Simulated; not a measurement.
Relaxed MgSe (rock salt):

```
MgSe
1.0
    0.00000     2.73608     2.73608
    2.73608     0.00000     2.73608
    2.73608     2.73608     0.00000
Se Mg
1 1
Direct
  0.00000   0.00000   0.00000
  0.50000   0.50000   0.50000
```

In each cell atom 2 (Mg, nearest neighbour Se at 2.736 Å; its periodic images, 3.9 Å or more away, move with it) moves by s·(0.000, -1.000, 0.000) (towards the nearest neighbour), the rest being held.

Method: r2SCAN (plane waves to 500 eV, PAW, scalar-relativistic). k mesh 8×8×8 (Γ-centred), Fermi-Dirac smearing 0.05 eV. Energies are smeared free energies. Left out: 2 of 11 points, with atoms too close for the PAW data. MgSe was relaxed with its symmetry unable to fall. ΔE is measured from the undisplaced structure.

```
s (Å)   ΔE (meV/cell)
------  -------------
-0.656           1208
-0.492            493
-0.328       withheld
-0.164             33
0.000               0
0.164              33
0.328        withheld
0.492             493
0.656            1208
```

### Question
Fit an even polynomial form (powers 2, 4) to the given rows and predict ΔE at s = -0.328.

### Answer
Least squares on the 7 given rows: ΔE = (1050)·s² + (4081)·s⁴, in meV/cell with s in Å; root-mean-square residual 1.0 meV/cell. At -0.328 the fit gives 160 meV/cell; the calculation gives 164 meV/cell, so the interpolation is off by -4 (-2.4 %). The quadratic term alone would give 113 meV/cell.

(For displaced atoms, the force is minus the slope of the energy, and its curvature is a force constant, which sets phonon frequencies.)
